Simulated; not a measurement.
A plane-wave run on KNa$_{2}$BO$_{3}$

input.yaml

```yaml
crystal:
  lattice:
    - [6.148922, -0.067146, -0.020434]
    - [-0.062287, 5.715228, 0.044934]
    - [-0.018841, 0.044662, 5.756265]
  atoms:
    - { symbol: O, position: [0.250698, 0.748847, 0.039182] }
    - { symbol: O, position: [0.74897, 0.249388, 0.96098] }
    - { symbol: Na, position: [0.475961, 0.749832, 0.366231] }
    - { symbol: Na, position: [0.023928, 0.755148, 0.371142] }
    - { symbol: Na, position: [0.975832, 0.254427, 0.629473] }
    - { symbol: Na, position: [0.519658, 0.251599, 0.63336] }
    - { symbol: O, position: [0.252194, 0.962219, 0.654832] }
    - { symbol: O, position: [0.251562, 0.539013, 0.655823] }
    - { symbol: O, position: [0.752527, 0.03147, 0.346625] }
    - { symbol: O, position: [0.746704, 0.466207, 0.347454] }
    - { symbol: K, position: [0.746023, 0.749487, 0.918608] }
    - { symbol: K, position: [0.25223, 0.257506, 0.076641] }
    - { symbol: B, position: [0.250887, 0.753367, 0.797313] }
    - { symbol: B, position: [0.751792, 0.249794, 0.205443] }
kpoints:
  mp_grid: { grid: [3, 3, 3], shift: [0.5, 0.5, 0.5] }
magnetization:
  spin_polarized: false
scf:
  occupations: { method: fermi_dirac }
  lower_state_search: "off"
  max_iter: 200
hamiltonian:
  pseudopotentials: { kind: paw }
  xc: r2scan
basis:
  ecutwfc: 500
  fft_grid_basis: typed
output:
  forces: true
  stress: true
  eigenvalues: true
  bader: true
  populations: true
  elf: true
  write_potential: true
  volumetric_format: npy
  dos:
    e_range: [-12, 8]
    de: 0.05
    projected: { site_lists: { B: [B], K: [K], Na: [Na], O: [O] } }
checkpoint:
  read: saved_state
```

The run starts from an earlier solution of this cell. 

Output (shortened):

```
Free energy (F): -12777.8048 eV
Harris-Foulkes:  -12777.8048 eV  (|F-HF|=1.56e-8)
Internal energy: -12777.8048 eV  (E = F + TS)
E sigma→0 (E₀):  -12777.8048 eV
Fermi energy:    5.5688 eV
--- Per-component energies (eV) ---
  E_band       = -1199.8503
  E_kinetic    = 2144.1868
  E_local      = -8537.4768  (includes V_loc(G=0)·N_el)
  E_nonlocal   = 795.0897
  E_hartree    = 3056.3764
  E_xc         = -920.1366
  E_vxc        = -1316.6095  (∫ρ·V_xc dr)
  E_paw        = -3765.6958  (= ΣΔE_a)
  E_vpaw       = -487.5730  (= ΣTr[D̂ρ^β])
  E_aug_tail   = 0.0062  (compensation charges beyond the density's cutoff)
  E_vtau       = 89.7810  (kinetic-family band-sum trace: ∫τ·v_τ [+ j·A + Jᵃ·Aᵃ] dr)
  E_ewald      = -5549.4287
  E_core_change = -0.7260  (= ΣΔE_core)
  E_smearing   =  0.0000  (= −TS)
--- Stress (GPa, compression-positive) ---
       -2.5312       0.4281       0.1654
        0.4281      -8.9588      -0.7315
        0.1654      -0.7315     -10.5032
  P = ⅓ Tr σ = -7.3311 GPa (-73.311 kbar)
--- Löwdin populations: 14 sites ---
  site symbol       q [e]
     0      O      6.8315
     1      O      6.8314
     2     Na      8.2270
     3     Na      8.2265
     4     Na      8.2269
     5     Na      8.2271
     6      O      6.8643
     7      O      6.8914
     8      O      6.8750
     9      O      6.8820
    10      K      8.1179
    11      K      8.1182
    12      B      2.5707
    13      B      2.5746
  spilling = 0.0056 (of n_electrons = 96.0000)
--- Bader charges: 14 sites ---
  site symbol  charge [e]  shift [e]
     0      O     -1.6451     0.0005
     1      O     -1.6402     0.0005
     2     Na      0.8693     0.0006
     3     Na      0.8694     0.0006
     4     Na      0.8694     0.0006
     5     Na      0.8694     0.0006
     6      O     -1.6428     0.0006
     7      O     -1.6297     0.0006
     8      O     -1.6296     0.0006
     9      O     -1.6253     0.0006
    10      K      0.8479     0.0000
    11      K      0.8457     0.0000
    12      B      2.3328     0.0005
    13      B      2.3088     0.0005
```

Absolute energies hang on the potentials; compare differences alone.

Origin: a strained cell with displaced atoms, so it need not be a known compound. Caveats: atoms or cell far from equilibrium.

Timing: the run behind this (14 atoms in its input) needed 79 s (wall time) on 2 threads (processor not recorded). The program was a development build.
